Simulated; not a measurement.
Q: NbRu (L1₀ or tetragonal B2, space group No. 123) is relaxed with DFT-PBE with PAW potentials. What lattice parameters of the conventional cell result?

A: a = 3.058 Å, c = 3.418 Å.

Space group P4/mmm (L1₀ or tetragonal B2). The workflow started from a Materials Project entry (that database holds measured and hypothetical structures alike); the Crystallography Open Database files this formula in space group No. 123, but the cells were not matched. Whether it is the stable phase at ambient conditions was not checked. The cell was relaxed with PBE under the symmetry of its start; whether a distortion lowers the energy is not shown. The run is not spin-polarised. Axis ratios of metals converge slowly with the k-mesh, so a and c are less sure than the volume.

Potentials: the later of the program's two PAW sets.
